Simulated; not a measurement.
Consider the following.

SiO₂:
```
SiO2
1.0
    4.45094     2.47204     0.00000
   -4.45094     2.47204     0.00000
   -3.34044     0.00000     8.20097
Si O
4 8
Cartesian
 -3.82516   3.22894   2.56650
  0.48473   1.71515   5.63447
  2.15494   3.22894   1.53398
 -5.49538   1.71515   6.66698
 -2.81731   1.96436   2.48112
 -0.52313   2.97973   5.71985
  1.14709   1.96436   1.61937
 -4.48752   2.97973   6.58160
 -2.50533   4.65768   6.15073
 -0.83511   0.28640   2.05024
  0.55525   1.23602   4.10048
 -2.22547   1.23602   0.00000
```

This is the PBEsol-relaxed structure. Tensor components refer to the Cartesian frame of this cell.

Problem. All from DFT-PBEsol with PAW potentials, unless another level is named. Estimate the hole effective mass, band 2 of 2 at the edge.

Solution. 1.9 along x, 2.5 along z (mₑ).

Problem. What about the hole effective mass, band 1 of 2 at the edge?

Solution. 3.6 along x, 2.2 along y, 2.4 along z (mₑ).

Problem. And the electron effective mass?

Solution. 0.55 mₑ (isotropic).

Problem. Predict the HSE06 gap on the PBEsol cell.

Solution. 7.49 eV.

Problem. Predict the valence-band maximum.

Solution. at Γ.

Problem. What about the weight of the valence-edge state by species (Voronoi cells)?

Solution. O 97 %, Si 3 %.

Space group C2/c. The workflow started from a Materials Project entry (that database holds measured and hypothetical structures alike); the Crystallography Open Database files this formula in space group No. 15, but the cells were not matched. It is not the phase usual at ambient conditions (space group No. 92, 152, 154). The PBEsol relaxation kept the symmetry of its start; of distortions, only those at the zone centre were tested.

Potentials: the later of the program's two PAW sets.
